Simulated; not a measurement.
Si$_{2}$N$_{2}$O:
```cif
data_N8O4Si8
_chemical_formula_sum 'Si8 N8 O4'
_space_group_name_H-M_alt 'Cmc21'
_space_group_IT_number 36
_space_group_name_Hall 'C 2c -2'
_cell_length_a 8.92139
_cell_length_b 5.51730
_cell_length_c 4.86515
_cell_angle_alpha 90.000
_cell_angle_beta 90.000
_cell_angle_gamma 90.000
loop_
_space_group_symop_operation_xyz
  'x, y, z'
  '-x, -y, z+1/2'
  '-x, y, z'
  'x, -y, z+1/2'
  'x+1/2, y+1/2, z'
  '-x+1/2, -y+1/2, z+1/2'
  '-x+1/2, y+1/2, z'
  'x+1/2, -y+1/2, z+1/2'
loop_
_atom_site_label
_atom_site_type_symbol
_atom_site_symmetry_multiplicity
_atom_site_Wyckoff_symbol
_atom_site_fract_x
_atom_site_fract_y
_atom_site_fract_z
_atom_site_occupancy
Si1 Si 8 b 0.17658 0.15090 0.22894 1
N1 N 8 b 0.28182 0.37596 0.38378 1
O1 O 4 a 0.00000 0.21208 0.28182 1
```
(The calculation used a cell of 10 atoms; values per cell refer to that cell.)

Relaxed with PBEsol.

**Question.** Which orbitals make up the states near the band edges in DFT-PBEsol with PAW potentials?

**Answer.** Top 1 eV of the valence band: N 2p 79 %, O 2p 15 %. Bottom 1 eV of the conduction band: Si 3p 29 %, Si 3s 25 %, N 2s 21 %, O 2s 5 %, outside the projected shells 16 %. Projections are on Löwdin-orthogonalised atomic valence shells; empty p or d shells of many metals are not among them.

**Question.** Tabulate the density of states.

**Answer.** States/eV per cell of 10 atoms, in 0.25 eV bins, energy from the valence-band maximum.

```tsv
E (eV)	total	N 2p	Si 3p	O 2p
-7.85	1.55	0.61	0.19	0.37
-7.60	1.68	0.79	0.22	0.26
-7.35	2.15	0.95	0.31	0.44
-7.10	2.66	1.11	0.41	0.62
-6.85	1.82	0.86	0.29	0.34
-6.60	2.92	1.43	0.67	0.50
-6.35	3.89	1.89	0.95	0.72
-6.10	3.11	1.47	0.75	0.65
-5.85	3.85	1.81	0.89	0.85
-5.60	3.73	1.85	0.84	0.75
-5.35	4.25	2.14	0.94	0.85
-5.10	3.30	1.66	0.73	0.69
-4.85	4.80	2.47	1.02	1.02
-4.60	5.66	2.93	1.16	1.24
-4.35	4.26	2.35	0.82	0.85
-4.10	4.53	2.49	0.85	0.97
-3.85	3.83	2.17	0.65	0.82
-3.60	4.48	2.34	0.66	1.25
-3.35	4.08	1.87	0.50	1.48
-3.10	6.87	2.41	0.61	3.45
-2.85	6.83	2.79	0.55	3.14
-2.60	2.49	1.09	0.15	1.12
-2.35	8.01	2.65	0.21	4.82
-2.10	6.70	2.79	0.17	3.48
-1.85	5.78	3.40	0.30	1.83
-1.60	2.33	1.61	0.17	0.43
-1.35	3.79	2.82	0.23	0.55
-1.10	4.13	3.30	0.20	0.44
-0.85	4.75	3.65	0.17	0.73
-0.60	5.55	4.37	0.18	0.79
-0.35	4.25	3.42	0.09	0.59
-0.10	1.50	1.19	0.03	0.23
0.15	0.00	0.00	0.00	0.00
0.40	0.00	0.00	0.00	0.00
0.65	0.00	0.00	0.00	0.00
0.90	0.00	0.00	0.00	0.00
1.15	0.00	0.00	0.00	0.00
1.40	0.00	0.00	0.00	0.00
1.65	0.00	0.00	0.00	0.00
1.90	0.00	0.00	0.00	0.00
2.15	0.00	0.00	0.00	0.00
2.40	0.00	0.00	0.00	0.00
2.65	0.00	0.00	0.00	0.00
2.90	0.00	0.00	0.00	0.00
3.15	0.00	0.00	0.00	0.00
3.40	0.00	0.00	0.00	0.00
3.65	0.00	0.00	0.00	0.00
3.90	0.00	0.00	0.00	0.00
4.15	0.00	0.00	0.00	0.00
4.40	0.00	0.00	0.00	0.00
4.65	0.00	0.00	0.00	0.00
4.90	0.00	0.00	0.00	0.00
5.15	0.11	0.00	0.01	0.00
5.40	0.21	0.00	0.03	0.00
5.65	0.42	0.01	0.10	0.01
5.90	1.92	0.05	0.76	0.03
6.15	5.36	0.18	2.47	0.12
6.40	6.72	0.30	3.33	0.18
6.65	5.84	0.32	2.82	0.20
6.90	5.92	0.37	2.89	0.22
7.15	5.25	0.33	2.61	0.18
7.40	5.42	0.42	2.57	0.18
7.65	4.82	0.44	2.21	0.18
7.90	4.51	0.46	1.98	0.18
8.15	4.46	0.49	2.01	0.17
8.40	4.24	0.45	1.88	0.16
8.65	4.31	0.46	1.84	0.14
8.90	4.66	0.47	1.78	0.14
9.15	3.63	0.39	1.20	0.09
9.40	5.35	0.64	1.77	0.14
9.65	6.13	0.73	2.11	0.19
```

Space group Cmc2_1. The first step of the workflow began from a Materials Project structure, measured or hypothetical; the Crystallography Open Database files this formula in space group No. 36, but the cells were not matched. Whether it is the stable phase at ambient conditions was not checked. The PBEsol relaxation kept the symmetry of its start; whether a distortion lowers the energy is not shown.

Potentials: the later of the program's two PAW sets.
